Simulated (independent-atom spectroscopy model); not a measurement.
Simulated characterisation of CeCoGe

Density 7.557 g/cm³ (from a cell in the Crystallography Open Database); formula mass 272 g/mol; mass fractions Ce 51.6 %, Co 21.7 %, Ge 26.7 %.

**X-ray optical constants.** Calculated from Henke scattering factors for independent atoms, n = 1 − δ + iβ; rough below about 100 eV and near edges. The attenuation length counts photoabsorption alone, and no critical angle is given where β exceeds 0.3 δ.

| hν (eV) | δ | β | attenuation length (μm) | critical angle (°) |
| --- | --- | --- | --- | --- |
| 91.84 | 1.057e-02 | 2.797e-02 | 0.0384 | – |
| 106 | -3.481e-03 | 2.797e-02 | 0.0333 | – |
| 233 | 1.136e-02 | 5.698e-03 | 0.0743 | – |
| 571 | 2.233e-03 | 6.828e-04 | 0.253 | – |
| 757 | 9.869e-04 | 2.879e-04 | 0.453 | 2.55 |
| 1740 | 4.071e-04 | 1.513e-04 | 0.375 | – |
| 2984.3 | 1.463e-04 | 2.317e-05 | 1.43 | 0.980 |
| 4510.8 | 6.255e-05 | 5.237e-06 | 4.18 | 0.641 |
| 6930.3 | 2.631e-05 | 3.455e-06 | 4.12 | 0.416 |

The total electron density is 1.96 per Å³.

**Electron mean free paths.** Calculated: TPP-2M for λ, Dirac partial waves of free atoms for elastic scattering, and the effective attenuation length L = λ(1 − 0.738 ω), ω being the single-scattering albedo. The TPP-2M gap parameter is set to 0, which shortens the paths if the solid is an insulator. Both formulas are extrapolated above 2 keV.

TPP-2M valence count per formula unit: 22; free-electron plasmon energy 22.5 eV.

```
energy (eV)  inelastic λ (nm)  elastic (nm)  transport (nm)  albedo  attenuation length (nm)
        158             0.557         0.330            1.09   0.338                    0.418
        575              1.19         0.600            2.48   0.325                    0.907
        700              1.37         0.663            3.02   0.312                     1.06
       1200              2.05         0.883            5.68   0.265                     1.65
       3000              4.21          1.49            19.1   0.181                     3.65
       5000              6.40          2.03            39.8   0.138                     5.74
       8000              9.47          2.76            81.1   0.105                     8.74
      10000              11.4          3.19             114   0.091                     10.7
```

**Photon attenuation.** Mixture-rule values, computed from tabulated elemental coefficients (Elam et al. 2002): photoabsorption, coherent and incoherent scattering.

```tsv
hν (keV)	μ/ρ (cm²/g)	half-value layer (mm)	photo (%)	coherent (%)	incoherent (%)
1.82	3071	0.000299	99.8	0.2	0.0
5	240.9	0.00381	98.3	1.7	0.0
10	157.3	0.00583	98.5	1.5	0.0
10.8	128.3	0.00715	98.3	1.7	0.1
15	74.74	0.0123	97.9	2.0	0.1
20	34.45	0.0266	96.7	3.0	0.3
30	11.42	0.0803	93.8	5.3	0.9
86.2	2.194	0.418	89.6	5.0	5.3
122.1	0.9073	1.01	81.0	6.6	12.4
140.5	0.6491	1.41	75.9	7.2	16.9
```
